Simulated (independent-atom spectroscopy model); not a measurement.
Simulated for a thin foil from relativistic binary-encounter-Bethe cross sections with tabulated yields, Coster-Kronig feeding and branching; no absorption or detector response. Only a fixed set of main lines is modelled (Kα, Kβ; from Sc Lℓ, Lη, Lα, Lβ1-4,6,15, Lγ1-3; from Gd Mα and Mβ, which are rough), and Siegbahn partners within 80 eV are merged at their weighted mean. Lines under 0.5 % are left out. Conditions: 200 keV beam, spectrum up to 40 keV.

Q: Every element of the compound shows at least one peak. Which elements are present, and in what ratio?

| energy (keV) | relative intensity |
| --- | --- |
| 0.525 | 99.8 |
| 0.556 | 8.4 |
| 0.568 | 2.5 |
| 0.637 | 63.2 |
| 0.648 | 19.5 |
| 0.720 | 3.8 |
| 1.041 | 34.4 |
| 1.254 | 37.3 |
| 5.895 | 100.0 |
| 6.490 | 13.4 |

In this model the signal per atom, relative to the largest, is 0.499 for the peak at 0.525, 1.00 for the peak at 5.895, 0.688 for the peak at 1.041, 0.746 for the peak at 1.254.

A: NaMgMn₂O₄. Assignments: 0.525 O Kα1,2, 0.556 Mn Lℓ, 0.568 Mn Lη, 0.637 Mn Lα1,2, 0.648 Mn Lβ1, 0.720 Mn Lβ3,4, 1.041 Na Kα1,2, 1.254 Mg Kα1,2, 5.895 Mn Kα1,2, 6.490 Mn Kβ1,3. Intensity over signal per atom gives O 99.8/0.499 ≈ 200, Mn 100.0/1.00 ≈ 100, Na 34.4/0.688 ≈ 50, Mg 37.3/0.746 ≈ 50, in the ratio 4 : 2 : 1 : 1.
